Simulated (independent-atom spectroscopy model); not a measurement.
X-ray reflectivity of LiNbO₃ / Pt / Al₂O₃

Simulated: specular X-ray reflectivity by Parratt recursion with Névot-Croce roughness and Henke factors; no beam divergence or background; θ is the grazing angle of incidence, not 2θ. Photon energy 8047.8 eV; layers from the top.

```
 layer  density (g/cm³)  thickness (nm)  roughness of its top (nm)
LiNbO₃             4.02            16.1                       0.25
    Pt            18.84            41.1                       0.47
 Al₂O₃             3.95       substrate                       0.53
```

```tsv
θ (°)	log₁₀ R
0.07	-0.01
0.09	-0.01
0.11	-0.01
0.13	-0.02
0.15	-0.02
0.17	-0.02
0.19	-0.03
0.21	-0.04
0.23	-0.04
0.25	-0.05
0.27	-0.07
0.29	-0.10
0.31	-0.15
0.33	-0.24
0.35	-0.35
0.37	-0.30
0.39	-0.21
0.41	-0.17
0.43	-0.16
0.45	-0.18
0.47	-0.22
0.49	-0.28
0.51	-0.36
0.53	-0.45
0.55	-0.56
0.57	-0.69
0.59	-0.81
0.61	-0.88
0.63	-1.06
0.65	-1.13
0.67	-1.26
0.69	-1.61
0.71	-1.69
0.73	-1.73
0.75	-2.01
0.77	-2.26
0.79	-1.94
0.81	-1.75
0.83	-1.90
0.85	-2.07
0.87	-1.86
0.89	-1.82
0.91	-2.13
0.93	-2.49
0.95	-2.32
0.97	-2.33
0.99	-2.63
1.01	-3.21
1.03	-3.24
1.05	-2.60
```

The reflectivity stays below one half from 0.51° on. Away from its ends the grid shows 5 minima deeper than 0.02 in log₁₀ R, and log₁₀ R is -2.6 at 1.05°. Above the critical angle this step would barely resolve the fastest fringes.
